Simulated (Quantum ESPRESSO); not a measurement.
Electric field gradients in Li₂CO₃

```
CELL_PARAMETERS angstrom
      4.65345     0.00000     0.00000
     -2.32673     4.03001     0.00000
      0.00000     0.00000     5.38293
ATOMIC_POSITIONS crystal
  Li 0.66667 0.33333 0.50000
  Li 0.33333 0.66667 0.50000
  Li 0.33333 0.66667 0.00000
  Li 0.66667 0.33333 0.00000
  C  0.00000 0.00000 0.75000
  C  0.00000 0.00000 0.25000
  O  0.00000 0.28009 0.25000
  O  0.00000 0.71991 0.75000
  O  0.71991 0.00000 0.75000
  O  0.28009 0.00000 0.25000
  O  0.71991 0.71991 0.25000
  O  0.28009 0.28009 0.75000
```
The geometry is a computed Materials Project entry, not a measured one. It is Li2CO3 in P6₃/mcm; whether this form has been observed was not checked. Stability against distortions was not tested. Forces on the atoms reach 0.24 eV/Å at this level.

Convention: |Vzz| is the largest principal value, η_Q = (Vxx − Vyy)/Vzz, |C_Q| = |eQVzz/h|. Cores are frozen. Against all-electron runs on small test molecules, this scheme's |Vzz| missed by +9 % on C, −2 to +6 % on O. Where η passes 0.9 the sign of Vzz means little.

Quadrupole moments taken as inputs (sizes, barn, from the tables of PySCF and pymatgen): ⁷Li 0.0401, ¹⁷O 0.0256.

Q: What do the calculations give at each independent site (field gradients by a PBE PAW density (pw.x of a modified build of Quantum ESPRESSO, JTH datasets) with the all-electron reconstruction of Petrilli and co-workers, 22.5 Ha, k-mesh 6×6×4 through Γ)?

A: 
| site | site symmetry | Vzz (10²¹ V/m²) | η_Q | ∣C_Q∣ (MHz) |
|---|---|---|---|---|
| Li (atoms 1, 2, 3, 4) | 32 | under 0.2 | – | under 0.19 (⁷Li) |
| C (atoms 5, 6) | -62m | 3.77 | 0.00 | – |
| O (atoms 7, 8, 9, 10, 11, 12) | m2m | 12.50 | 1.00 | 7.74 (¹⁷O) |
